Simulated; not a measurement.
Unnamed-code input:

Unnamed-code input:
```yaml
crystal:
  lattice:
    - [2.5227048159, 0.0, 0.0]
    - [-1.2613524079, 2.1847264568, 0.0]
    - [0.0, 0.0, 4.1743755578]
  atoms:
    - { symbol: B, position: [0.6666666667, 0.3333333333, 0.9997015355] }
    - { symbol: B, position: [0.3333333333, 0.6666666667, 0.4997015355] }
    - { symbol: N, position: [0.6666666667, 0.3333333333, 0.6252984645] }
    - { symbol: N, position: [0.3333333333, 0.6666666667, 0.1252984645] }
kpoints:
  mp_grid: { grid: [12, 12, 7] }
basis: { xc_grid: 2 }
hamiltonian:
  xc: lda
  pseudopotentials: { paw: { folder: ./paw }, kind: paw }
scf:
  occupations: { method: gaussian, width: 0.01 }
relax:
  f_tol: 0.002
  max_steps: 60
  cell: { stress_tol: 0.03 }
output: { eigenvalues: true }
```

Output (shortened):

```
Relaxation: its limit of steps is 60 (relax.max_steps)
Pseudopotentials: kind: paw
Pseudopotential: B, paw, valence charge 3
Pseudopotential: N, paw, valence charge 5
Functional definition: SPW92
Crystal: 4 atoms, lattice volume = 23.007 Å³
Basis set: ecut = 420 eV, 451 PW (Γ), exchange–correlation on 36×36×60 points (8 copies of the dense FFT grid, shifted against one another)
Bands: 12, of which v1, the nominal top of the filled ones, is band 8 counted from 1 (7 counted from 0)
Symmetry: 12 space group operations
Space group: P63mc (ITA 186), of the structure as read, at distance tolerance 2.8e-5 Å
k-points: 76 of 1008 (time reversal used)
PAW frozen core: B, regenerated for the run's functional, and the local potential with it
PAW frozen core: N, regenerated for the run's functional, and the local potential with it
Initial density: superposition of atomic densities (chi_scale 0.1, normalization cell, long waves kept (reshape's long-wave potential 0.00 eV rms))
Initial wavefunctions: pseudopotential atomic-orbital guess
Eigensolver: davidson
Functional: x = slater, c = lda
SCF iter   1: F=—  HF=-1054.435573 eV  |F-HF|=—  |Δ(HF+E_count)|=         —  Δρ=1.50e-1  dr2=4.12e0  ethr=3.10e-3  ⟨swp⟩=4.9  Hψ=4833  notcnv=0
all-band conjugate gradients solve this SCF's bands
preconditioner: auto → none
SCF iter   2: F=—  HF=-1053.039272 eV  |F-HF|=—  |Δ(HF+E_count)|=    1.40e0  Δρ=6.44e-2  dr2=5.30e-1  ethr=3.10e-3  ⟨swp⟩=2.6  Hψ=2504  notcnv=0
SCF iter   3: F=—  HF=-1052.889250 eV  |F-HF|=—  |Δ(HF+E_count)|=   1.50e-1  Δρ=2.17e-2  dr2=6.57e-2  ethr=3.10e-3  ⟨swp⟩=2.2  Hψ=1700  notcnv=0
SCF iter   4: F=—  HF=-1052.870470 eV  |F-HF|=—  |Δ(HF+E_count)|=   1.88e-2  Δρ=2.74e-3  dr2=6.38e-4  ethr=4.11e-4  ⟨swp⟩=2.6  Hψ=1776  notcnv=0
SCF iter   5: F=—  HF=-1052.870446 eV  |F-HF|=—  |Δ(HF+E_count)|=   2.36e-5  Δρ=3.26e-4  dr2=1.39e-5  ethr=3.99e-6  ⟨swp⟩=2.6  Hψ=1691  notcnv=0
SCF iter   6: F=—  HF=-1052.870443 eV  |F-HF|=—  |Δ(HF+E_count)|=   3.32e-6  Δρ=1.80e-5  dr2=1.78e-8  ethr=6.25e-10  ⟨swp⟩=3.7  Hψ=4058  notcnv=0
SCF iter   7: F=-1052.870443 eV  HF=-1052.870443 eV  |F-HF|=2.89e-10  |Δ(HF+E_count)|=   4.07e-9  Δρ=1.41e-6  dr2=3.69e-10  ethr=1.11e-10  ⟨swp⟩=1.7  Hψ=2810  notcnv=0
SCF 1 converged in 7 iterations: F = -1052.870443 eV  dr2 = 3.69e-10
relax step   1: F+E_penalty+E_count = -1052.87044314 eV  Δ(F+E_penalty+E_count) = +0.000e0 eV  max|allowed force component| = 1.821e-4 eV/Å  Δτ_max = 0.0000 Å  P = -0.011 GPa  Ω = 23.007 Å³  (7 SCF iters, dr2 threshold 1.00e-7 eV, accepted)
Crystal: 4 atoms, lattice volume = 23.007 Å³
Initial density: handed on by an earlier stage of this run
Initial wavefunctions: pseudopotential atomic-orbital guess (no wavefunctions were taken with the density)
iter 1 solved again at ethr=2.64e-8 eV; its pass at ethr=3.10e-3 eV (dr2=4.23e-6 eV) is discarded
SCF iter   1: F=—  HF=-1052.870444 eV  |F-HF|=—  |Δ(HF+E_count)|=         —  Δρ=1.45e-6  dr2=3.90e-10  ethr=2.64e-8  ⟨swp⟩=3.0  Hψ=7907  notcnv=0
preconditioner: auto → none
SCF iter   2: F=—  HF=-1052.870443 eV  |F-HF|=—  |Δ(HF+E_count)|=   6.58e-7  Δρ=5.10e-7  dr2=3.56e-11  ethr=2.44e-12  ⟨swp⟩=2.6  Hψ=1599  notcnv=0
SCF iter   3: F=-1052.870443 eV  HF=-1052.870443 eV  |F-HF|=0.00e0  |Δ(HF+E_count)|=  1.02e-11  Δρ=1.45e-7  dr2=2.00e-12  ethr=1.00e-12  ⟨swp⟩=5.1  Hψ=3629  notcnv=0
SCF 2 converged in 3 iterations: F = -1052.870443 eV  dr2 = 2.00e-12
relax step   2: F+E_penalty+E_count = -1052.87044314 eV  Δ(F+E_penalty+E_count) = -1.676e-10 eV  max|allowed force component| = 1.871e-4 eV/Å  Δτ_max = 0.0000 Å  P = -0.011 GPa  Ω = 23.007 Å³  stress off target by 1.31e-2 GPa  SCF on the basis re-selected at this cell (its energy is not comparable with the rows above)  (3 SCF iters)
basis re-selected at this cell: Δ(F+E_penalty+E_count) = -1.676e-10 eV, ΔP = +0.000 GPa vs the last step
the relaxation is at rest under the 12 symmetry operations that the run kept from its start: a minimum is not shown …
SCF converged after 3 iterations
Stability not checked (too_few_readings)
Free energy (F): -1052.870443 eV
Harris-Foulkes:  -1052.870443 eV  (|F-HF|=0.00e0)
Internal energy: -1052.870443 eV  (E = F + TS)
E sigma→0 (E₀):  -1052.870443 eV
Fermi energy:    13.970202 eV
--- Per-component energies (eV) ---
  E_band       = 54.166432
  E_kinetic    = 369.734278
  E_local      = -316.550525  (includes V_loc(G=0)·N_el)
  E_nonlocal   = 88.341457
  E_hartree    = 96.560740
  E_xc         = -185.570987
  E_vxc        = -230.392331  (∫ρ·V_xc dr)
  E_paw        = -383.429231  (= ΣΔE_a)
  E_vpaw       = -50.089645  (= ΣTr[D̂ρ^β])
  E_aug_tail   = 0.001727  (compensation charges beyond the density's cutoff)
  E_ewald      = -722.209659
  E_core_change = 0.251757  (= ΣΔE_core)
  E_smearing   =  0.000000  (= −TS)
  E_closure    = 0.000000  (closes the sum)
  Σ components = -1052.870443   (vs F -1052.870443, Δ=0.00e0)
  [band-id]    e_kinetic+e_local+e_nonlocal+2·e_hartree+e_vxc+e_vpaw+e_augmentation_tail = 54.166441   (vs E_band 54.166432, Δ=9.26e-6)
--- Forces (eV/Å), atoms counted from 1 ---
  atom   1  B      0.00000000     0.00000000     0.00018747
  atom   2  B      0.00000000     0.00000000     0.00018747
  atom   3  N      0.00000000     0.00000000    -0.00018675
  atom   4  N      0.00000000     0.00000000    -0.00018675
  max |Σ_I F_I| component: 1.45e-6 eV/Å
--- Stress (GPa, compression-positive) ---
       -0.009973       0.000000       0.000000
        0.000000      -0.009973       0.000000
        0.000000       0.000000      -0.013078
  P = ⅓ Tr σ = -0.0110 GPa (-0.110 kbar)
  The stress holds the Pulay correction. Without it, at fixed plane waves, as pw.x and ABINIT print it: P = -0.8280 GPa
  The stress includes an estimate of the error left by incomplete SCF convergence (largest component  0.0000 GPa; it does not cover the PAW one-centre terms).
--- Band table (eV; the first three rows and the last of 76) ---
  k-point 0: bands = ["-9.0566", "-4.7158", "0.3098", "9.3197", "9.3197", "11.2134", "11.5084", "11.5084", "19.8619", "19.8619", "20.1406", "21.4349"]
  k-point 1: bands = ["-8.9313", "-5.1869", "1.0004", "9.4088", "9.4088", "10.5374", "11.3729", "11.3729", "20.0131", "20.0131", "20.4131", "21.4149"]
  k-point 2: bands = ["-8.5584", "-6.1471", "2.6074", "8.8735", "9.6658", "9.6658", "11.0132", "11.0132", "20.4400", "20.4400", "20.8619", "21.3584"]
  k-point 75: bands = ["-3.3593", "-3.3593", "2.6055", "2.6055", "3.0909", "3.9059", "8.2768", "8.2768", "20.5145", "21.1507", "21.1507", "22.6207"]
  band table: 12 of 12 bands, residual norms ≤ 1.0e-3 eV
--- Relaxed structure (1 steps of the walk, 1 accepted, 1 SCFs on fresh bases) ---
  F+E_penalty+E_count = -1052.87044314 eV   max|allowed force component| = 1.871e-4 eV/Å   (the final SCF, on the basis selected at the relaxed cell)
to start a new deck from the relaxed geometry:
  cell:  # Å, volume = 23.0067 Å³
    - [2.5227048158891776, -2.8867583412662846e-11, 0.0]
    - [-1.2613524079195888, 2.1847264568238063, 0.0]
    - [0.0, 0.0, 4.1743755578]
  atoms:
    - { symbol: B, position: [0.6666666666666667, 0.3333333333333333, 0.9997015355000002] }
    - { symbol: B, position: [0.3333333333333333, 0.6666666666666667, 0.49970153550000007] }
    - { symbol: N, position: [0.6666666666666667, 0.3333333333333333, 0.6252984645] }
    - { symbol: N, position: [0.3333333333333333, 0.6666666666666667, 0.1252984645] }
```

Cost: very roughly 2.8 core-seconds on shared cores.

Space group P6_3mc (wurtzite). The LDA relaxation kept the symmetry of its start.

Potentials: the earlier of the program's two PAW sets. The files were generated under PBE; for other functionals the program regenerates the frozen cores, and for LDA and PBEsol the local potential too.

The unnamed code is a plane-wave DFT program.
